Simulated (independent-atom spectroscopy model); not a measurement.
# X-ray reflectivity of MoS₂ / Al₂O₃ / Co / LiNbO₃ / Si

Simulated: specular X-ray reflectivity by Parratt recursion with Névot-Croce roughness and Henke factors; no beam divergence or background; θ is the grazing angle of incidence, not 2θ. Photon energy 6930.3 eV; layers from the top.

```
 layer  density (g/cm³)  thickness (nm)  roughness of its top (nm)
  MoS₂              4.3            28.1                        0.5
 Al₂O₃             3.84            9.21                       0.61
    Co             8.23            5.99                       0.73
LiNbO₃             4.03            47.8                       0.98
    Si             2.33       substrate                       0.85
```

(θ (°), log₁₀ R): (0.060, -0.01), (0.070, -0.01), (0.080, -0.01), (0.090, -0.02), (0.100, -0.02), (0.110, -0.02), (0.120, -0.02), (0.130, -0.02), (0.140, -0.03), (0.150, -0.03), (0.160, -0.03), (0.170, -0.03), (0.180, -0.04), (0.190, -0.04), (0.200, -0.04), (0.210, -0.05), (0.220, -0.05), (0.230, -0.05), (0.240, -0.06), (0.250, -0.06), (0.260, -0.07), (0.270, -0.08), (0.280, -0.09), (0.290, -0.10), (0.300, -0.11), (0.310, -0.13), (0.320, -0.16), (0.330, -0.22), (0.340, -0.34), (0.350, -0.69), (0.360, -0.68), (0.370, -0.44), (0.380, -0.46), (0.390, -0.63), (0.400, -1.13), (0.410, -2.05), (0.420, -1.03), (0.430, -0.76), (0.440, -0.68), (0.450, -0.66)

The reflectivity stays below one half from 0.34° on. Away from its ends the grid shows 2 minima deeper than 0.02 in log₁₀ R, and log₁₀ R is -0.7 at 0.45°.
